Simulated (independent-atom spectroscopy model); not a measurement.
Simulated without chemical shifts from Dirac-Slater cross sections, dipole angular factors and TPP-2M paths; analyser transmission is flat. The TPP-2M gap parameter is set to 0, which shortens the paths if the solid is an insulator. Listed are full shells bound by more than 14 eV, with kinetic energy above 150 eV and area above 1 % of the strongest (a doublet is listed only if both partners pass the cuts on binding and kinetic energy, and then whole if its stronger partner passes 1 %); Auger lines and the 2s levels of N, O and F are left out, and shallow levels are bands in real solids. Conditions: photon energy 1486.7 eV, 60° between source and analyser; density 5.578 g/cm³.

Question: Every element of the compound shows at least one peak. Which elements are present, and in what ratio?

```csv
binding energy (eV),relative intensity
25.4,2.0
26.3,6.7
44.3,1.4
49.9,2.3
153.6,84.8
162.5,16.1
163.6,8.2
230.9,21.3
293.2,28.9
333.5,12.9
346.2,10.9
349.7,5.6
414.2,10.5
438.4,8.4
1292.0,100.0
1333.0,61.6
```

In this model the signal per atom, relative to the largest, is 0.218 for the peak at 346.2, 1.00 for the peak at 1292.0, 0.107 for the peak at 230.9.

Answer: CaDy₂S₄. Assignments: 25.4 Ca 3p, 26.3 Dy 5p, 44.3 Ca 3s, 49.9 Dy 5s, 153.6 Dy 4d, 162.5 S 2p3/2, 163.6 S 2p1/2, 230.9 S 2s, 293.2 Dy 4p3/2, 333.5 Dy 4p1/2, 346.2 Ca 2p3/2, 349.7 Ca 2p1/2, 414.2 Dy 4s, 438.4 Ca 2s, 1292.0 Dy 3d5/2, 1333.0 Dy 3d3/2. Intensity over signal per atom gives Ca 10.9/0.218 ≈ 50, Dy 100.0/1.00 ≈ 100, S 21.3/0.107 ≈ 200, in the ratio 1 : 2 : 4.
